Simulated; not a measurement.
**TiC2, first-principles data**

TiC2:
```yaml
crystal:
  lattice:
    - [2.59846, 0.00000, 0.00000]
    - [-1.29923, 2.25033, 0.00000]
    - [0.00000, 0.00000, 4.12512]
  atoms:
    - { symbol: Ti, position: [0.00000, 0.00000, 0.00000] }
    - { symbol: C, position: [0.33333, 0.66667, 0.55046] }
    - { symbol: C, position: [0.66667, 0.33333, 0.44954] }
```

Space group P-3m1 (No. 164); conventional cell a = b = 2.5985 Å, c = 4.1251 Å, α = β = 90.00°, γ = 120.00°.

Method: plane-wave PAW PBEsol. Structure relaxed to zero pressure with the same functional. Other levels are named where they apply.

### Cell and energy

* **Volume per atom**: 8.04 Å³
* **Density**: 4.95 g/cm³
* **Formation energy from the elements (no fitted shifts)**: 0.34 eV/atom

### Electronic structure

* **Electronic character**: metallic (no gap)
* **Density of states at the Fermi level**: 0.41 states/eV per atom (mean over ±0.08 eV)

### Mechanics

- Bulk modulus (Birch–Murnaghan fit) = 2350 kbar
- Pressure derivative B′ = 3.8
- Elastic constants (relaxed ions, GPa) = C11 = 714, C12 = 186, C13 = 113, C14 = 8.9, C33 = 308, C44 = 29.3
- Mechanical stability = stable (all eigenvalues of C positive)
- Hill bulk and shear moduli = 260 and 106 GPa
- Young's modulus = 281 GPa
- Poisson's ratio = 0.32
- Debye temperature from the elastic constants = 772 K

### Phonons

- Highest zone-centre frequency: 135.9 meV
- Zone-centre stability: no imaginary mode at Γ

The start of the workflow was typed in or built on a structure type; neither database checked (COD, Materials Project) lists it. Its standing as an ambient phase is unchecked. Symmetry was held in the PBEsol relaxation. No spin polarisation was allowed. Its formation energy is positive at this level, so the cell may be metastable or incomplete. As this level gives no gap, shear constants depend on the k-mesh and smearing (Fermi–Dirac, 0.1 eV here). As this level gives no gap, phonon frequencies hold no LO–TO term and depend on the k-mesh and smearing (Fermi–Dirac, 0.1 eV here). The references are the lowest solids computed at this level, not always the standard phases.

Potentials: the earlier of the program's two PAW sets. The files were generated under PBE; for other functionals the program regenerates the frozen cores, and for LDA and PBEsol the local potential too.
